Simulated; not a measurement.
Given:

GdHSe:
```yaml
crystal:
  lattice:
    - [3.88226, 0.00000, 0.00000]
    - [-1.94113, 3.36213, 0.00000]
    - [0.00000, 0.00000, 3.95382]
  atoms:
    - { symbol: Gd, position: [0.00000, 0.00000, 0.00000] }
    - { symbol: H, position: [0.33333, 0.66667, 0.00000] }
    - { symbol: Se, position: [0.66667, 0.33333, 0.50000] }
```

This is the r²SCAN-relaxed structure. The run started spin-polarised and ended ferromagnetic.

Question: All from DFT-r²SCAN with PAW potentials, unless another level is named. Predict the band gap.

Answer: 1.50 eV (indirect).

Question: Predict the electron effective mass.

Answer: 0.44, 0.44, 0.79 mₑ (principal values).

Question: Predict the smallest direct gap on the standard path.

Answer: 1.83 eV.

Question: Next, the weight of the conduction-edge state by species (Voronoi cells)?

Answer: Gd 69 %, Se 22 %, H 9 %.

Space group P-6m2. The workflow started from a Materials Project entry (that database holds measured and hypothetical structures alike); the Crystallography Open Database copy checked does not list it. Whether it is the stable phase at ambient conditions was not checked. The cell was relaxed with r²SCAN under the symmetry of its start; whether a distortion lowers the energy is not shown. Magnetic state: ferromagnetic, which is not the ground state here: of 4 collinear orders compared on coarse meshes, the three antiferromagnetic ones came out slightly lower in energy, with wider gaps (1.96 to 2.16 eV on those meshes). All answers hold for the ferromagnetic order. The 4f shell is in the valence, and the state reached may lie above the lowest one. Other orbital occupations within this spin state were not tried. No Hubbard U is applied. Spin–orbit coupling is left out wherever it is not named.

Potentials: the later of the program's two PAW sets.
